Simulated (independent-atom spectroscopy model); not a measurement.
**ThTi₂O₆: photoelectron survey**

Material: ThTi₂O₆, density 6.08 g/cm³ (from a cell in the Crystallography Open Database). Simulated without chemical shifts from Dirac-Slater cross sections, dipole angular factors and TPP-2M paths; analyser transmission is flat. The TPP-2M gap parameter is set to 0, which shortens the paths if the solid is an insulator. Listed are full shells bound by more than 14 eV, with kinetic energy above 150 eV and area above 1 % of the strongest (a doublet is listed only if both partners pass the cuts on binding and kinetic energy, and then whole if its stronger partner passes 1 %); Auger lines and the 2s levels of N, O and F are left out, and shallow levels are bands in real solids.

Conditions: photon energy 1253.6 eV, 54.7° between source and analyser.

Peaks as binding energy (eV) (assignment, relative intensity): 16.6 (Th 6p3/2, 1.6), 24.5 (Th 6p1/2, 0.55), 32.6 (Ti 3p, 8.6), 58.7 (Ti 3s, 4.4), 85.4 (Th 5d5/2, 13.5), 92.5 (Th 5d3/2, 9.0), 182.0 (Th 5p3/2, 8.1), 229.0 (Th 5p1/2, 2.3), 290.0 (Th 5s, 2.6), 333.1 (Th 4f7/2, 100.0), 342.4 (Th 4f5/2, 77.5), 453.8 (Ti 2p3/2, 40.8), 460.2 (Ti 2p1/2, 20.9), 532.0 (O 1s, 63.4), 560.9 (Ti 2s, 20.0), 675.2 (Th 4d5/2, 39.6), 712.1 (Th 4d3/2, 24.5).
